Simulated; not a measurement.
TiO: computed property card

TiO:
```
TiO
1.0
    4.03996     0.00000     0.00000
    0.00000     4.03996     0.00000
    0.00000     0.00000     4.03996
Ti O
3 3
Direct
  0.50000   0.50000   0.00000
  0.00000   0.50000   0.50000
  0.50000   0.00000   0.50000
  0.00000   0.50000   0.00000
  0.50000   0.00000   0.00000
  0.00000   0.00000   0.50000
```

Space group Pm-3m (No. 221); conventional cell a = b = c = 4.0400 Å, α = β = γ = 90.00°.

Method: DFT-HSE06 with PAW potentials. Geometry: relaxed at this level of theory. Other levels are named where they apply.

Cell and energy:

- Volume per atom = 10.99 Å³
- Density = 4.83 g/cm³

Electronic structure:

Electronic character: metallic (no gap)

Magnetism:

Magnetic order: non-magnetic (starting moments vanished)

Mechanics:

- Bulk modulus (Birch–Murnaghan fit): 234 GPa
- Pressure derivative B′: 4.3

Charges:

- Bader charges: Ti +1.38, O -1.38 e

The first step of the workflow began from a Materials Project structure, measured or hypothetical; the Crystallography Open Database copy checked does not list it. COD files the formula under space group No. 12, 225. Whether it is the stable phase at ambient conditions was not checked. Symmetry was held in the HSE06 relaxation; its stability against distortions is not shown here. The workflow began spin-polarised and lost its moments. The hybrid run found no gap, on a coarse k-mesh.

Potentials: the later of the program's two PAW sets.
